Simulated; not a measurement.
V$_{3}$Pt, a known structure type with other elements, at an estimated volume

```
V Pt
1.0
     4.84521    0.00000    0.00000
     0.00000    4.84521    0.00000
     0.00000    0.00000    4.84521
V Pt
6 2
Direct
  0.25000 0.00000 0.50000
  0.50000 0.75000 0.00000
  0.75000 0.00000 0.50000
  0.50000 0.25000 0.00000
  0.00000 0.50000 0.75000
  0.00000 0.50000 0.25000
  0.00000 0.00000 0.00000
  0.50000 0.50000 0.50000
```

Method: r2SCAN, no spin polarisation; PAW, plane waves to 500 eV, 7×7×7 Γ-centred mesh, fermi-dirac occupations (width 0.1 eV), atoms fixed.

Problem. Is it stable against the elements?

Solution. -0.47 eV an atom against the elements' usual phases (free molecules for gases, crystals otherwise, with no correction for O₂ or N₂), so it is bound against them; other compounds may still compete. Relaxing would lower it.

Problem. How is the charge shared?

Solution. Bader charges in e: V +0.77, Pt -2.30. In the mean V gives up most and Pt takes most.

Problem. Metal or insulator?

Solution. It is a metal, with about 9.4 states/eV a cell as the mean within 0.25 eV of the Fermi level, mostly V d (83 %).

Problem. Is the cell too large or too small?

Solution. The pressure is -8.2 GPa (compression positive), so with the atoms held at these fractions the cell would first shrink.

Problem. What do density and ELF say about some of the short contacts?

Solution. V–V at 2.42 Å: least valence density 0.41 e/Å³ and ELF 0.27 there. V–Pt at 2.71 Å: least valence density 0.33 e/Å³ and ELF 0.27 there. These are pseudo-fields; inside the PAW spheres they differ from the all-electron ones.

Origin: a known structure type with other elements, at an estimated volume, so it need not be a known compound. Caveats: no spin polarisation, so a magnetic state may lie lower.

Timing: the run behind this (8 atoms in its input) took 1.9 min of wall time on one thread (processor not recorded). The program was a development build.
